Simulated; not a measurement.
YGe:
```cif
data_Ge2Y2
_chemical_formula_sum 'Y2 Ge2'
_space_group_name_H-M_alt 'P 1'
_space_group_IT_number 1
_cell_length_a 5.79263
_cell_length_b 5.79263
_cell_length_c 3.96364
_cell_angle_alpha 90.000
_cell_angle_beta 90.000
_cell_angle_gamma 136.453
loop_
_space_group_symop_operation_xyz
  'x, y, z'
loop_
_atom_site_label
_atom_site_type_symbol
_atom_site_fract_x
_atom_site_fract_y
_atom_site_fract_z
_atom_site_occupancy
Y1 Y 0.13836 0.86164 0.75000 1
Y2 Y 0.86164 0.13836 0.25000 1
Ge1 Ge 0.41494 0.58506 0.75000 1
Ge2 Ge 0.58506 0.41494 0.25000 1
```

Relaxed with PBE.

Q: Which orbitals make up the states near the Fermi level in PBE (plane waves, PAW)?

A: Within 0.5 eV of the Fermi level: Y 4d 73 %, Ge 4p 21 %. Projections are on Löwdin-orthogonalised atomic valence shells; empty p or d shells of many metals are not among them.

Q: Tabulate the density of states.

A: States/eV per cell of 4 atoms, in 0.25 eV bins, energy from the Fermi level.

```
E (eV)  total  Y 4d  Ge 4p  Ge 4s
------  -----  ----  -----  -----
-7.85    0.66  0.13   0.07   0.43
-7.60    0.75  0.14   0.08   0.50
-7.35    1.45  0.22   0.17   0.90
-7.10    1.95  0.38   0.22   1.18
-6.85    1.16  0.22   0.14   0.71
-6.60    0.74  0.10   0.11   0.48
-6.35    0.18  0.02   0.03   0.12
-6.10    0.00  0.00   0.00   0.00
-5.85    0.00  0.00   0.00   0.00
-5.60    0.00  0.00   0.00   0.00
-5.35    0.00  0.00   0.00   0.00
-5.10    0.00  0.00   0.00   0.00
-4.85    0.00  0.00   0.00   0.00
-4.60    0.13  0.02   0.08   0.00
-4.35    0.62  0.11   0.37   0.02
-4.10    1.04  0.18   0.62   0.03
-3.85    1.34  0.25   0.82   0.04
-3.60    2.02  0.39   1.27   0.06
-3.35    2.09  0.45   1.32   0.07
-3.10    1.99  0.43   1.30   0.07
-2.85    2.71  0.62   1.76   0.08
-2.60    2.04  0.55   1.24   0.07
-2.35    3.03  0.79   1.96   0.08
-2.10    4.48  1.32   2.86   0.08
-1.85    5.29  1.76   3.26   0.07
-1.60    2.06  0.85   1.13   0.01
-1.35    1.08  0.54   0.50   0.01
-1.10    1.11  0.64   0.40   0.02
-0.85    1.96  1.31   0.52   0.03
-0.60    2.76  1.92   0.66   0.03
-0.35    2.40  1.73   0.54   0.02
-0.10    2.03  1.50   0.42   0.02
0.15     2.14  1.59   0.43   0.02
0.40     1.93  1.44   0.34   0.05
0.65     1.63  1.17   0.27   0.07
0.90     2.10  1.49   0.35   0.11
1.15     2.09  1.45   0.39   0.10
1.40     1.83  1.22   0.37   0.12
1.65     2.25  1.52   0.44   0.12
1.90     3.00  2.05   0.51   0.18
2.15     3.74  2.47   0.64   0.26
2.40     4.28  2.76   0.69   0.35
2.65     4.56  3.03   0.64   0.39
2.90     3.48  2.51   0.41   0.25
```

Space group Cmcm. The workflow started from a Materials Project entry (that database holds measured and hypothetical structures alike); the Crystallography Open Database copy checked does not list it. Whether it is the stable phase at ambient conditions was not checked. Symmetry was held in the PBE relaxation; its stability against distortions is not shown here. No spin polarisation was allowed. Scalar-relativistic: spin–orbit coupling is off unless named, which matters more the heavier the elements.

Potentials: the later of the program's two PAW sets.
